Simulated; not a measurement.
RbAlF₄:
```
RbAlF4
1.0
    3.65840     0.00000     0.00000
    0.00000     3.65840     0.00000
    0.00000     0.00000     6.26687
Rb Al F
1 1 4
Direct
  0.00000   0.00000   0.00000
  0.50000   0.50000   0.50000
  0.50000   0.50000   0.78133
  0.50000   0.50000   0.21867
  0.50000   0.00000   0.50000
  0.00000   0.50000   0.50000
```

Relaxed with r²SCAN. Independent-particle spectrum: no excitons, no local fields, no scissors shift; 0.1 eV broadening; ε₁ of the summed bands alone.

Task: Tabulate the dielectric function from plane-wave PAW r²SCAN.

Result: 

```csv
E (eV),ε₁ xx,ε₂ xx,ε₁ zz,ε₂ zz
0.0,1.90,0.00,1.88,0.00
0.4,1.90,0.00,1.88,0.00
0.8,1.90,0.00,1.88,0.00
1.2,1.91,0.00,1.88,0.00
1.6,1.91,0.00,1.89,0.00
2.0,1.92,0.00,1.89,0.00
2.4,1.92,0.00,1.90,0.00
2.8,1.93,0.00,1.91,0.00
3.2,1.94,0.00,1.91,0.00
3.6,1.95,0.00,1.93,0.00
4.0,1.97,0.00,1.94,0.00
4.4,1.98,0.00,1.95,0.00
4.8,2.00,0.00,1.97,0.00
5.2,2.02,0.00,1.99,0.00
5.6,2.04,0.00,2.01,0.00
6.0,2.07,0.00,2.04,0.00
6.4,2.10,0.00,2.06,0.00
6.8,2.14,0.00,2.10,0.00
7.2,2.19,0.00,2.14,0.00
7.6,2.25,0.00,2.19,0.00
8.0,2.33,0.00,2.26,0.00
8.4,2.47,0.01,2.37,0.00
8.8,2.56,0.17,2.55,0.17
9.2,2.61,0.25,2.53,0.28
9.6,2.66,0.38,2.53,0.37
10.0,2.69,0.48,2.55,0.44
10.4,2.77,0.61,2.61,0.52
10.8,2.83,0.85,2.57,0.90
11.2,2.65,1.18,2.43,0.79
11.6,2.54,1.23,2.29,0.76
12.0,2.29,1.54,2.39,0.72
```

Task: From ε at 9.9 eV (xx: 2.68 + 0.45i), find n, k, the normal reflectivity and the absorption coefficient.

Result: n = 1.64, k = 0.137, R = 6 %, α = 2kE/ħc = 140000 cm⁻¹.

With all bands, ε∞ without local fields is 2.06 (xx = yy), 2.04 (zz).

Space group P4/mmm. The workflow started from a Materials Project entry (that database holds measured and hypothetical structures alike); the Crystallography Open Database files this formula in space group No. 123, but the cells were not matched. Whether it is the stable phase at ambient conditions was not checked. The cell was relaxed with r²SCAN under the symmetry of its start; its stability against distortions is not shown here. Spin–orbit coupling is left out wherever it is not named.

Potentials: the later of the program's two PAW sets.
